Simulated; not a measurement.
A run. Input:

Input:
```yaml
crystal:
  lattice:
    - [1.71244, -5.20702, 0.0]
    - [1.71244, 5.20702, 0.0]
    - [0.0, 0.0, 4.29788]
  atoms:
    - { symbol: Zr, position: [0.639, 0.361, 0.25] }
    - { symbol: Ag, position: [0.918, 0.082, 0.25] }
    - { symbol: Zr, position: [0.361, 0.639, 0.75] }
    - { symbol: Ag, position: [0.082, 0.918, 0.75] }
kpoints:
  mp_grid: { grid: [10, 10, 8] }
basis: { xc_grid: 2 }
hamiltonian:
  xc: pbesol
  pseudopotentials: { kind: paw }
scf:
  occupations: { method: gaussian, width: 0.1 }
relax:
  f_tol: 0.02
  max_steps: 150
  cell: {}
output: { eigenvalues: true }
```

Output (shortened):

```
Pseudopotential: Zr, paw, valence charge 12
Pseudopotential: Ag, paw, valence charge 19
Functional definition: PBEsol
Crystal: 4 atoms, lattice volume = 76.646 Å³
Basis set: ecut = 420 eV, 1491 PW (Γ), exchange–correlation on 80×80×60 points (8 copies of the dense FFT grid, shifted against one another)
Bands: 38, of which v1, the nominal top of the filled ones, is band 31 counted from 1 (30 counted from 0)
Symmetry: 8 space group operations
Space group: Cmcm (ITA 63), of the structure as read, at distance tolerance 4.2e-5 Å
k-points: 155 of 800
SCF 1 converged in 6 iterations: F = -23301.413044 eV  dr2 = 4.18e-8
relax step   1: F+E_penalty+E_count = -23301.41304421 eV  Δ(F+E_penalty+E_count) = +0.000e0 eV  max|allowed force component| = 1.222e0 eV/Å  Δτ_max = 0.0000 Å  P = +6.894 GPa  Ω = 76.646 Å³  (6 SCF iters, dr2 threshold 1.00e-7 eV, accepted)
Crystal: 4 atoms, lattice volume = 81.597 Å³
Basis set: ecut = 420 eV, 1603 PW (Γ), exchange–correlation on 80×80×60 points (8 copies of the dense FFT grid, shifted against one another)
SCF 2 converged in 7 iterations: F = -23301.674887 eV  dr2 = 2.12e-7
relax step   2: F+E_penalty+E_count = -23301.67488660 eV  Δ(F+E_penalty+E_count) = -2.618e-1 eV  max|allowed force component| = 3.829e-1 eV/Å  Δτ_max = 0.1949 Å  P = -2.905 GPa  Ω = 81.597 Å³  energy of the carried Pulay correction = -9.611e-4 eV  (7 SCF …
Crystal: 4 atoms, lattice volume = 78.185 Å³
Basis set: ecut = 420 eV, 1525 PW (Γ), exchange–correlation on 80×80×60 points (8 copies of the dense FFT grid, shifted against one another)
SCF 3 converged in 7 iterations: F = -23301.795518 eV  dr2 = 2.85e-8
relax step   3: F+E_penalty+E_count = -23301.79551776 eV  Δ(F+E_penalty+E_count) = -1.206e-1 eV  max|allowed force component| = 2.396e-1 eV/Å  Δτ_max = 0.0498 Å  P = +1.013 GPa  Ω = 78.185 Å³  energy of the carried Pulay correction = -3.054e-4 eV  (7 SCF …
Crystal: 4 atoms, lattice volume = 77.024 Å³
Basis set: ecut = 420 eV, 1505 PW (Γ), exchange–correlation on 80×80×60 points (8 copies of the dense FFT grid, shifted against one another)
SCF 4 converged in 6 iterations: F = -23301.860137 eV  dr2 = 2.88e-7
relax step   4: F+E_penalty+E_count = -23301.86013656 eV  Δ(F+E_penalty+E_count) = -6.462e-2 eV  max|allowed force component| = 4.851e-2 eV/Å  Δτ_max = 0.0363 Å  P = +1.655 GPa  Ω = 77.024 Å³  energy of the carried Pulay correction = -7.561e-5 eV  (6 SCF …
Crystal: 4 atoms, lattice volume = 77.233 Å³
Basis set: ecut = 420 eV, 1517 PW (Γ), exchange–correlation on 80×80×60 points (8 copies of the dense FFT grid, shifted against one another)
SCF 5 converged in 6 iterations: F = -23301.894814 eV  dr2 = 3.74e-8
relax step   5: F+E_penalty+E_count = -23301.89481385 eV  Δ(F+E_penalty+E_count) = -3.468e-2 eV  max|allowed force component| = 4.930e-2 eV/Å  Δτ_max = 0.0097 Å  P = +0.531 GPa  Ω = 77.233 Å³  energy of the carried Pulay correction = -1.172e-4 eV  (6 SCF …
Crystal: 4 atoms, lattice volume = 76.654 Å³
Basis set: ecut = 420 eV, 1481 PW (Γ), exchange–correlation on 80×80×60 points (8 copies of the dense FFT grid, shifted against one another)
SCF 6 converged in 7 iterations: F = -23301.922770 eV  dr2 = 1.33e-8
relax step   6: F+E_penalty+E_count = -23301.92276959 eV  Δ(F+E_penalty+E_count) = -2.796e-2 eV  max|allowed force component| = 6.766e-2 eV/Å  Δτ_max = 0.0112 Å  P = +0.614 GPa  Ω = 76.654 Å³  energy of the carried Pulay correction = -1.618e-6 eV  (7 SCF …
Crystal: 4 atoms, lattice volume = 77.462 Å³
SCF 7 converged in 7 iterations: F = -23301.937405 eV  dr2 = 2.23e-8
relax step   7: F+E_penalty+E_count = -23301.93740498 eV  Δ(F+E_penalty+E_count) = -1.464e-2 eV  max|allowed force component| = 1.632e-1 eV/Å  Δτ_max = 0.0420 Å  P = -0.450 GPa  Ω = 77.462 Å³  energy of the carried Pulay correction = -1.627e-4 eV  (7 SCF …
Crystal: 4 atoms, lattice volume = 77.089 Å³
Basis set: ecut = 420 eV, 1513 PW (Γ), exchange–correlation on 80×80×60 points (8 copies of the dense FFT grid, shifted against one another)
SCF 8 converged in 6 iterations: F = -23301.943134 eV  dr2 = 2.20e-7
relax step   8: F+E_penalty+E_count = -23301.94313415 eV  Δ(F+E_penalty+E_count) = -5.729e-3 eV  max|allowed force component| = 1.043e-1 eV/Å  Δτ_max = 0.0331 Å  P = -0.242 GPa  Ω = 77.089 Å³  energy of the carried Pulay correction = -8.862e-5 eV  (6 SCF …
Crystal: 4 atoms, lattice volume = 76.916 Å³
SCF 9 converged in 6 iterations: F = -23301.946089 eV  dr2 = 8.34e-8
relax step   9: F+E_penalty+E_count = -23301.94608905 eV  Δ(F+E_penalty+E_count) = -2.955e-3 eV  max|allowed force component| = 6.738e-4 eV/Å  Δτ_max = 0.0144 Å  P = +0.102 GPa  Ω = 76.916 Å³  energy of the carried Pulay correction = -5.397e-5 eV  (6 SCF …
Crystal: 4 atoms, lattice volume = 77.027 Å³
SCF 10 converged in 5 iterations: F = -23301.946105 eV  dr2 = 3.93e-8
relax step  10: F+E_penalty+E_count = -23301.94610506 eV  Δ(F+E_penalty+E_count) = -1.601e-5 eV  max|allowed force component| = 2.734e-3 eV/Å  Δτ_max = 0.0009 Å  P = -0.079 GPa  Ω = 77.027 Å³  energy of the carried Pulay correction = -7.622e-5 eV  (5 SCF …
Crystal: 4 atoms, lattice volume = 76.975 Å³
SCF 11 converged in 5 iterations: F = -23301.946130 eV  dr2 = 3.02e-9
relax step  11: F+E_penalty+E_count = -23301.94612971 eV  Δ(F+E_penalty+E_count) = -2.465e-5 eV  max|allowed force component| = 1.009e-4 eV/Å  Δτ_max = 0.0003 Å  P =  0.000 GPa  Ω = 76.975 Å³  energy of the carried Pulay correction = -6.584e-5 eV  (5 SCF …
Crystal: 4 atoms, lattice volume = 76.975 Å³
Basis set: ecut = 420 eV, 1513 PW (Γ), exchange–correlation on 80×80×64 points (8 copies of the dense FFT grid, shifted against one another)
SCF 12 converged in 6 iterations: F = -23301.949310 eV  dr2 = 1.18e-11
relax step  12: F+E_penalty+E_count = -23301.94930997 eV  Δ(F+E_penalty+E_count) = -3.180e-3 eV  max|allowed force component| = 9.379e-4 eV/Å  Δτ_max = 0.0000 Å  P = +0.089 GPa  Ω = 76.975 Å³  stress off target by 1.51e-1 GPa  SCF on the basis re-selected at …
Crystal: 4 atoms, lattice volume = 77.023 Å³
Basis set: ecut = 420 eV, 1505 PW (Γ), exchange–correlation on 80×80×64 points (8 copies of the dense FFT grid, shifted against one another)
SCF 13 converged in 5 iterations: F = -23301.949375 eV  dr2 = 1.16e-8
relax step  13: F+E_penalty+E_count = -23301.94937490 eV  Δ(F+E_penalty+E_count) = -6.493e-5 eV  max|allowed force component| = 7.298e-4 eV/Å  Δτ_max = 0.0003 Å  P = +0.002 GPa  Ω = 77.023 Å³  energy of the carried Pulay correction = -1.026e-5 eV  (5 SCF …
Crystal: 4 atoms, lattice volume = 77.023 Å³
SCF 14 converged in 5 iterations: F = -23301.949383 eV  dr2 = 1.38e-12
relax step  14: F+E_penalty+E_count = -23301.94938336 eV  Δ(F+E_penalty+E_count) = -8.459e-6 eV  max|allowed force component| = 7.612e-4 eV/Å  Δτ_max = 0.0000 Å  P = +0.002 GPa  Ω = 77.023 Å³  stress off target by 1.24e-2 GPa  SCF on the basis re-selected at …
SCF converged after 5 iterations
Stability not checked: this state was not tested for a lower state beside it, because too few of the mixer's solves of this state at the end of the SCF gave a …
Free energy (F): -23301.949383 eV
Harris-Foulkes:  -23301.949383 eV  (|F-HF|=0.00e0)
Internal energy: -23301.928989 eV  (E = F + TS)
E sigma→0 (E₀):  -23301.939186 eV
Entropy (-TS):   -0.020394 eV (-5.099 meV/atom)
Fermi energy:    16.233759 eV
--- Per-component energies (eV) ---
  E_band       = -671.250442
  E_kinetic    = 1721.812077
  E_local      = -6494.456257  (includes V_loc(G=0)·N_el)
  E_nonlocal   = 324.884151
  E_hartree    = 2804.504768
  E_xc         = -690.534988
  E_vxc        = -852.479272  (∫ρ·V_xc dr)
  E_paw        = -13465.688118  (= ΣΔE_a)
  E_vpaw       = -980.021287  (= ΣTr[D̂ρ^β])
  E_aug_tail   = 0.000632  (compensation charges beyond the density's cutoff)
  E_ewald      = -7503.428171
  E_core_change = 0.976919  (= ΣΔE_core)
  E_smearing   = -0.020394  (= −TS)
  E_closure    =  0.000000  (closes the sum)
  Σ components = -23301.949383   (vs F -23301.949383, Δ=0.00e0)
--- Forces (eV/Å), atoms counted from 1 ---
  atom   1  Zr     0.00000000    -0.00076116     0.00000000
  atom   2  Ag     0.00000000     0.00067623     0.00000000
  atom   3  Zr     0.00000000     0.00076116     0.00000000
  atom   4  Ag     0.00000000    -0.00067623     0.00000000
  max |Σ_I F_I| component: 0.00e0 eV/Å
--- Stress (GPa, compression-positive) ---
       -0.009533       0.000000       0.000000
        0.000000       0.002802       0.000000
        0.000000       0.000000       0.012425
  P = ⅓ Tr σ = 0.0019 GPa (0.019 kbar)
--- Band table (eV; the first three rows and the last of 155) ---
  k-point 0: bands = ["-76.2562", "-76.2493", "-39.7865", "-39.7411", "-39.7206", "-39.7159", "-39.6631", "-39.6552", "-32.4689", "-32.4227", "-10.6902", "-10.6546", "-10.4784", "-10.4378", "-9.7926", "-9.7347", "9.1424", "10.0984", "10.2260", "10.4119", …
  k-point 1: bands = ["-76.2559", "-76.2495", "-39.7854", "-39.7446", "-39.7187", "-39.7154", "-39.6628", "-39.6555", "-32.4670", "-32.4244", "-10.6941", "-10.6577", "-10.4731", "-10.4392", "-9.7905", "-9.7370", "9.2764", "10.1284", "10.2218", "10.3075", …
  k-point 2: bands = ["-76.2552", "-76.2503", "-39.7823", "-39.7523", "-39.7155", "-39.7142", "-39.6620", "-39.6563", "-32.4616", "-32.4290", "-10.7011", "-10.6674", "-10.4614", "-10.4418", "-9.7844", "-9.7435", "9.6347", "10.1413", "10.2314", "10.2845", …
  k-point 154: bands = ["-76.2527", "-76.2527", "-39.7700", "-39.7700", "-39.7124", "-39.7124", "-39.6591", "-39.6591", "-32.4444", "-32.4444", "-10.7136", "-10.7136", "-10.4334", "-10.4334", "-9.7641", "-9.7641", "10.1692", "10.1692", "10.4087", "10.4087", …
--- Relaxed structure (12 steps of the walk, 12 accepted, 2 SCFs on fresh bases) ---
  F+E_penalty+E_count = -23301.94938336 eV   max|allowed force component| = 7.612e-4 eV/Å   (the final SCF, on the basis selected at the relaxed cell)
  cell:  # Å, volume = 77.0229 Å³
    - [1.4321914446642932, -5.702154508788497, 0.0]
    - [1.4321914446642932, 5.702154508788497, 0.0]
    - [0.0, 0.0, 4.7157400948302985]
  atoms:
    - { symbol: Zr, position: [0.6625474376447876, 0.33745256235521237, 0.24999999999999997] }
    - { symbol: Ag, position: [0.9297764238377042, 0.07022357616229585, 0.24999999999999997] }
    - { symbol: Zr, position: [0.33745256235521237, 0.6625474376447876, 0.7499999999999999] }
    - { symbol: Ag, position: [0.07022357616229585, 0.9297764238377042, 0.7499999999999999] }
```

Cost: around 2.8 core-minutes (rough) on shared cores.

The start of the workflow was typed in or built on a structure type; neither database checked (COD, Materials Project) lists it. COD files the formula under space group No. 129. Its standing as an ambient phase is unchecked. The cell was relaxed with PBEsol under the symmetry of its start; its stability against distortions is not shown here. No spin polarisation was allowed. Spin–orbit coupling is left out wherever it is not named.

Potentials: the later of the program's two PAW sets.

The program is a plane-wave DFT code.
